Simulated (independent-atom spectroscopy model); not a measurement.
## X-ray reflectivity of Ag / NiO / GaAs

Model calculation of the specular X-ray reflectivity by Parratt recursion with Névot-Croce roughness and Henke factors; no beam divergence or background; θ is the grazing angle of incidence, not 2θ. Photon energy 17479.3 eV; layers from the top.

| layer | density (g/cm³) | thickness (nm) | roughness of its top (nm) |
| --- | --- | --- | --- |
| Ag | 10.11 | 14.8 | 0.67 |
| NiO | 6 | 3.7 | 0.98 |
| GaAs | 5.32 | substrate | 0.98 |

| θ (°) | log₁₀ R |
| --- | --- |
| 0.07 | -0.01 |
| 0.09 | -0.01 |
| 0.11 | -0.01 |
| 0.13 | -0.02 |
| 0.15 | -0.03 |
| 0.17 | -0.05 |
| 0.19 | -0.12 |
| 0.21 | -0.45 |
| 0.23 | -1.33 |
| 0.25 | -1.42 |
| 0.27 | -1.39 |
| 0.29 | -1.59 |
| 0.31 | -1.91 |
| 0.33 | -2.24 |
| 0.35 | -2.41 |
| 0.37 | -2.38 |
| 0.39 | -2.37 |
| 0.41 | -2.48 |
| 0.43 | -2.73 |
| 0.45 | -3.08 |
| 0.47 | -3.23 |
| 0.49 | -3.12 |
| 0.51 | -3.07 |
| 0.53 | -3.17 |
| 0.55 | -3.42 |
| 0.57 | -3.73 |
| 0.59 | -3.86 |
| 0.61 | -3.79 |
| 0.63 | -3.77 |
| 0.65 | -3.87 |
| 0.67 | -4.06 |
| 0.69 | -4.28 |
| 0.71 | -4.40 |
| 0.73 | -4.44 |
| 0.75 | -4.48 |
| 0.77 | -4.56 |
| 0.79 | -4.69 |
| 0.81 | -4.82 |
| 0.83 | -4.96 |
| 0.85 | -5.07 |

The reflectivity stays below one half from 0.21° on. Away from its ends the grid shows 4 minima deeper than 0.02 in log₁₀ R, and log₁₀ R is -5.1 at 0.85°.
